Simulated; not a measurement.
A starting guess for Zn4Te3S:

```xyz
8
Lattice="4.1933 0.0000 0.0000 0.0000 4.1933 0.0000 0.0000 0.0000 11.8605" Properties=species:S:1:pos:R:3 pbc="T T T"
Zn     0.0000     0.0000     0.0000
S      2.0967     0.0000     1.2350
Zn     2.0967     2.0967     2.6350
Te     0.0000     2.0967     4.2001
Zn     0.0000     0.0000     5.7652
Te     2.0967     0.0000     7.3303
Zn     2.0967     2.0967     8.8954
Te     0.0000     2.0967    10.4605
```

Question: What pressure and largest force component does DFT-r²SCAN with PAW potentials find here?

Answer: 0.5 GPa and 0.90 eV/Å.

Question: Cell and atoms are relaxed under the start's symmetry. What changes?

Answer: The volume grows by 0.3 % and the energy changes by -18 meV/atom; the space group stays Pmm2, though the structure comes very close to the higher symmetry P-4m2. Structure at the end of this first relaxation, on a coarse k-mesh:
```xyz
8
Lattice="4.2099 0.0000 0.0000 0.0000 4.2087 0.0000 0.0000 0.0000 11.8021" Properties=species:S:1:pos:R:3 pbc="T T T"
Zn     0.0000     0.0000     0.1524
S      2.1050     0.0000     1.3521
Zn     2.1050     2.1043     2.5522
Te     0.0000     2.1043     4.1169
Zn     0.0000     0.0000     5.6806
Te     2.1050     0.0000     7.2530
Zn     2.1050     2.1043     8.8256
Te     0.0000     2.1043    10.3891
```

The start of the workflow was typed in or built on a structure type; neither database checked (COD, Materials Project) lists it. Its standing as an ambient phase is unchecked. Symmetry was held in the r²SCAN relaxation; whether a distortion lowers the energy is not shown. Scalar-relativistic: spin–orbit coupling is off unless named, which matters more the heavier the elements.

Potentials: the earlier of the program's two PAW sets. The files were generated under PBE; for other functionals the program regenerates the frozen cores, and for LDA and PBEsol the local potential too.
